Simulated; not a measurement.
A decomposition energy, worked out: ScSi2

Theory: DFT PBE, scalar-relativistic, plane waves, PAW. All cells share a 420 eV cutoff and Γ-centred k meshes spaced at most about 0.3 Å⁻¹ (about 0.25 or finer for metals, 2π included). No spin polarisation.

Formation energies are uncorrected and refer to the elements' standard structures at the same level.

These are static total energies at zero pressure.

A trial structure of ScSi2 (reached from: FeSi2 type (P4/mmm); relaxed: space group P4/mmm (No. 123), a = 2.926 Å, c = 6.159 Å) has a formation energy of -0.258 eV/atom. It holds Si–Si pairs (shortest 2.36 Å). At its composition the lowest mixture among the elements and 3 reference phases computed alike (others may be missing) consists of these:

| phase | source | ΔE_f (eV/atom) |
| --- | --- | --- |
| Si (solid) | element | -0.001 |
| ScSi (Cmcm) | Materials Project | -0.839 |

The lowest database cell of Si (-0.001) lies slightly below the reference, hence the non-zero entry.

Question: Write the balanced decomposition and find its energy per atom, per formula unit and per mole of formula units.

Answer: Balancing Sc and Si gives ScSi2 → Si + ScSi. The left side holds 3 atoms, and the products take 1/3 (Si) and 2/3 (ScSi) of them. The mixture therefore lies at 1/3 × (-0.001) + 2/3 × (-0.839) = -0.560 eV/atom. The reaction energy is -0.560 − (-0.258) = -0.302 eV/atom. Times 3 atoms that is -0.906 eV per ScSi2, and times 96.485 it is -87 kJ per mole of ScSi2. Decomposition is downhill, so the trial structure is unstable against this mixture.
